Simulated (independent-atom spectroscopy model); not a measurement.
Ba₇Al₁₃: neutron scattering length density

Material: Ba₇Al₁₃, density 3.957 g/cm³ (from a DFT-relaxed cell). Calculated from tabulated bound coherent scattering lengths (real part) and cross sections, with absorption scaled as 1/v; nuclear scattering only.

Input settings:

```yaml
task: "neutron"
elements: ["Ba", "Al"]
counts: [7, 13]
density: 3.957   # g/cm^3
wavelength: 2.36   # A
hydrogen: "none present"
```

Wavelength 2.36 Å.

```
Scattering length density                                : 1.46 × 10⁻⁶ Å⁻²
Critical q                                               : 0.00856 Å⁻¹
Absorption coefficient                                   : 0.0255 cm⁻¹
Incoherent coefficient                                   : 0.00210 cm⁻¹
N × coherent cross section (no crystal structure)        : 0.0764 cm⁻¹
1/e length, absorption and incoherent                    : 362 mm
X-ray scattering length density at Cu Kα (rₑNΣf₁, Henke) : 28.5 × 10⁻⁶ Å⁻²
```
